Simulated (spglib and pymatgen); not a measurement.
## VSe2 in P-3m1

Space group P-3m1 (No. 164); a = 3.4263 Å, b = 3.4263 Å, c = 6.3497 Å, α = 90.00°, β = 90.00°, γ = 120.00°

| atom | site | symmetry | x | y | z |
|---|---|---|---|---|---|
| V | 1a | -3m. | 0.0000 | 0.0000 | 0.0000 |
| Se | 2d | 3m. | 0.3333 | 0.6667 | 0.2413 |

Task: Do the factor-group analysis of the Γ-point phonons.

Result: Point group -3m, 3 atoms in the primitive cell, 9 modes. Γ = A1g + Eg + 2A2u + 2Eu. Acoustic: A2u + Eu. IR active: A2u + Eu. Raman active: A1g + Eg. Silent: none. (Labels as in phonopy's character tables, standard setting.)

Structure: Materials Project mp-694, relaxed with DFT. By spglib and pymatgen, symprec 0.01 Å.
